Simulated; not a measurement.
Relaxed LaF$_{3}$ (space group P6_3/mmc):

```
LaF3
1.0
    4.07650     0.00000     0.00000
   -2.03825     3.53035     0.00000
    0.00000     0.00000     7.20695
La F
2 6
Direct
  0.66667   0.33333   0.25000
  0.33333   0.66667   0.75000
  0.33333   0.66667   0.41900
  0.66667   0.33333   0.58100
  0.66667   0.33333   0.91900
  0.33333   0.66667   0.08100
  0.00000   0.00000   0.75000
  0.00000   0.00000   0.25000
```

A phonon eigenvector at Γ is frozen into this cell: atom i moves by Q times the vector below, so Q is the largest atomic displacement, in Å. The cell is held. It is one choice among 2 degenerate patterns.

```json
[
 {"atom": "F3", "x": "0.000", "y": "-1.000", "z": "0.000"},
 {"atom": "F4", "x": "0.000", "y": "1.000", "z": "0.000"},
 {"atom": "F5", "x": "0.000", "y": "-1.000", "z": "0.000"},
 {"atom": "F6", "x": "0.000", "y": "1.000", "z": "0.000"}
]
```

Atoms not listed stay in place.

These are LDA (plane waves to 420 eV, PAW, scalar-relativistic) values and carry that method's errors. k mesh 9×9×5 (Γ-centred), Fermi-Dirac smearing 0.05 eV. Energies are smeared free energies. LaF3 is run without spin polarisation. LaF3 was relaxed with its symmetry unable to fall. This is one of several known forms of LaF3; the measured ambient cells at hand have space group No. 165. ΔE is measured from the undisplaced structure.

```csv
Q (Å),ΔE (meV/cell)
-0.180,321
-0.150,220
-0.120,withheld
-0.090,78
-0.060,34
-0.030,9
0.000,0
0.030,9
0.060,34
0.090,78
0.120,withheld
0.150,220
0.180,321
```

Task: Fit an even polynomial form (powers 2, 4) to the given rows and predict ΔE at Q = -0.120.

Result: Least squares on the 11 given rows: ΔE = (9499)·Q² + (12570)·Q⁴, in meV/cell with Q in Å; root-mean-square residual 0.3 meV/cell. At -0.120 the fit gives 139 meV/cell; the calculation gives 139 meV/cell, the same to the digits shown. The quadratic term alone would give 137 meV/cell.

(A displaced cell: forces are minus the slopes of the energy, force constants its curvatures, and phonons follow from these.)
